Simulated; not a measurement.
**How far is this Zn4SO3 from the hull?**

Method: DFT PBE, scalar-relativistic, plane waves, PAW. Settings: cutoff 420 eV, Γ-centred meshes spaced at most about 0.3 Å⁻¹, and about 0.25 Å⁻¹ or finer for metals (2π included), Gaussian smearing. No spin polarisation.

Formation energies are uncorrected and refer to the elements' standard structures at the same level (O₂ as a molecule).

Temperature and zero-point effects are left out. The reference form of S is held partly by dispersion forces, which this level lacks.

The competitors are the elements and 13 reference phases of this chemical system (from databases or known types, among them S3O4, S8O, SO2, SO3, SO4, Zn3S2O9, Zn5O12, ZnO), relaxed at the same level; other known phases may be missing.

The candidate was reached from: S and O ordered on zinc blende sites.

```
Zn S O
1.0
     3.45884    0.00000    0.00000
     0.00000    3.45884    0.00000
     0.00000    0.00000    9.35065
Zn S O
4 1 3
Direct
  0.50000 0.00000 0.66083
  0.00000 0.50000 0.88834
  0.50000 0.00000 0.11166
  0.00000 0.50000 0.33917
  0.50000 0.50000 0.50000
  0.00000 0.00000 0.77614
  0.50000 0.50000 0.00000
  0.00000 0.00000 0.22386
```

Question: Where does it stand against these competitors?

Answer: Not stable. Its formation energy is -1.202 eV/atom. The lowest competing mixture at this composition is this:

```
phase       space group  source  share of atoms  ΔE_f (eV/atom)
  ZnO  P6_3mc (No. 186)     COD          0.7500          -1.424
  ZnS   F-43m (No. 216)     COD          0.2500          -0.822
```

The mixture lies at -1.274 eV/atom, and the candidate lies 72 meV/atom above it. The candidate matches no cell in the subsets of the Crystallography Open Database and the Materials Project at hand. It is metastable at best. Whether it is a true minimum wasn't tested by phonons.
